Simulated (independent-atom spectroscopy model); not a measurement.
X-ray reflectivity of WO₃ / Al₂O₃

Calculated: specular X-ray reflectivity by Parratt recursion with Névot-Croce roughness and Henke factors; no beam divergence or background; θ is the grazing angle of incidence, not 2θ. Photon energy 8047.8 eV; layers from the top.

```tsv
layer	density (g/cm³)	thickness (nm)	roughness of its top (nm)
WO₃	6.16	10.6	0.37
Al₂O₃	3.95	substrate	0.43
```

| θ (°) | log₁₀ R |
| --- | --- |
| 0.1 | -0.02 |
| 0.15 | -0.03 |
| 0.2 | -0.04 |
| 0.25 | -0.07 |
| 0.3 | -0.29 |
| 0.35 | -0.62 |
| 0.4 | -1.00 |
| 0.45 | -1.46 |
| 0.5 | -1.92 |
| 0.55 | -2.20 |
| 0.6 | -2.23 |
| 0.65 | -2.25 |
| 0.7 | -2.34 |
| 0.75 | -2.50 |
| 0.8 | -2.73 |
| 0.85 | -3.01 |
| 0.9 | -3.22 |
| 0.95 | -3.26 |
| 1 | -3.22 |
| 1.05 | -3.22 |
| 1.1 | -3.27 |
| 1.15 | -3.40 |
| 1.2 | -3.60 |
| 1.25 | -3.82 |
| 1.3 | -3.98 |
| 1.35 | -4.00 |
| 1.4 | -3.95 |
| 1.45 | -3.93 |
| 1.5 | -3.96 |
| 1.55 | -4.07 |
| 1.6 | -4.24 |
| 1.65 | -4.44 |
| 1.7 | -4.59 |
| 1.75 | -4.62 |
| 1.8 | -4.57 |
| 1.85 | -4.54 |
| 1.9 | -4.56 |
| 1.95 | -4.64 |
| 2 | -4.79 |
| 2.05 | -4.97 |
| 2.1 | -5.12 |
| 2.15 | -5.18 |
| 2.2 | -5.14 |
| 2.25 | -5.10 |
| 2.3 | -5.11 |
| 2.35 | -5.18 |
| 2.4 | -5.30 |
| 2.45 | -5.47 |
| 2.5 | -5.62 |
| 2.55 | -5.70 |

The reflectivity stays below one half from 0.35° on. Away from its ends the grid shows 4 minima deeper than 0.02 in log₁₀ R, and log₁₀ R is -5.7 at 2.55°.
